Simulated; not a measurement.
VGe₂N₄:
```xyz
7
Lattice="3.0047 0.0000 0.0000 -1.5024 2.6022 0.0000 0.0000 0.0000 41.0000" Properties=species:S:1:pos:R:3 pbc="T T F"
N      0.0000     1.7348    16.8442
Ge     1.5024     0.8674    17.4809
N      1.5024     0.8674    19.3626
V      0.0000     0.0000    20.5000
N      1.5024     0.8674    21.6374
Ge     1.5024     0.8674    23.5191
N      0.0000     1.7348    24.1558
```
The run is spin-polarised; directions of the spins, atom by atom: 0 0 0 ↑ 0 0 0.
The layer is periodic in x and y and isolated along z.

Relaxed with PBE.

### Question
All from PBE in a plane-wave PAW code, unless another level is named. Give the ionisation potential (Kohn–Sham).

### Answer
5.78 eV.

### Question
And the electron affinity (Kohn–Sham)?

### Answer
5.69 eV.

Space group P-6m2 (MA2Z4 (prismatic core, outer Z over the empty site)-type). The layer was typed in or built on a layer type; whether it exists free-standing was not checked. The PBE relaxation kept the symmetry of its start; its stability against distortions is not shown here. Magnetic state: ferromagnetic, chosen from 2 collinear starts compared on coarse meshes (ties went to the first, and starts can fall back to one state), not a proven ground state. No Hubbard U is applied. Spin–orbit coupling is left out wherever it is not named.

Potentials: the later of the program's two PAW sets.

Edges are those of Kohn–Sham bands, whose gap is no quasiparticle gap.
